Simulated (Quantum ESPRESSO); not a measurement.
Field gradients of TlF from a PBE PAW density (pw.x of a modified build of Quantum ESPRESSO, JTH datasets) with the all-electron reconstruction of Petrilli and co-workers. The input of pw.x:

```
&CONTROL
  calculation = 'scf'
  prefix = 'x'
  pseudo_dir = './pseudo'
  outdir = './out'
  tprnfor = .true.
/
&SYSTEM
  ibrav = 0
  nat = 4
  ntyp = 2
  ecutwfc = 45
  ecutrho = 180
  occupations = 'fixed'
  nbnd = 24
/
&ELECTRONS
  conv_thr = 1e-11
/
ATOMIC_SPECIES
Tl 204.380 Tl.GGA_PBE-JTH.UPF
F 18.998 F.GGA_PBE-JTH.UPF
CELL_PARAMETERS angstrom
    3.688930000000     0.000000000000     0.000000000000
    0.000000000000     3.688930000000     0.000000000000
    0.000000000000     0.000000000000     6.223580000000
ATOMIC_POSITIONS crystal
Tl     0.000000000000     0.500000000000     0.744170000000
Tl     0.500000000000     0.000000000000     0.255830000000
F      0.500000000000     0.000000000000     0.864230000000
F      0.000000000000     0.500000000000     0.135770000000
K_POINTS automatic
6 6 4 0 0 0
```
The cell comes from the Materials Project (a computed structure). It is TlF in P4/nmm; whether this form has been observed was not checked. Stability against distortions was not tested. Forces on the atoms reach 0.12 eV/Å at this level.

Vzz is the sum of three terms, each taken along its main axis: the smooth valence density, the ions (nucleus and frozen core) with the augmentation charges of all other spheres, and the all-electron minus smooth density in the atom's own sphere. The split hangs on the datasets.  Cores are frozen. Against all-electron runs on small test molecules, this scheme's |Vzz| missed by −6 to +4 % (−29 % in KF) on F. Tl had no test against all-electron runs. Spin–orbit coupling is left out, a limit on Tl.

```csv
site,smooth valence density,ions and other spheres,own sphere,Vzz (a.u.)
"Tl (atoms 1, 2)",-0.008,0.004,(withheld),(withheld)
"F (atoms 3, 4)",0.078,-0.061,(withheld),(withheld)
```

Question: Some entries are withheld; supply them.

Answer: 
- Tl (atoms 1, 2), own sphere: -1.286
- Tl (atoms 1, 2), Vzz (a.u.): -1.289
- F (atoms 3, 4), own sphere: 0.073
- F (atoms 3, 4), Vzz (a.u.): 0.090
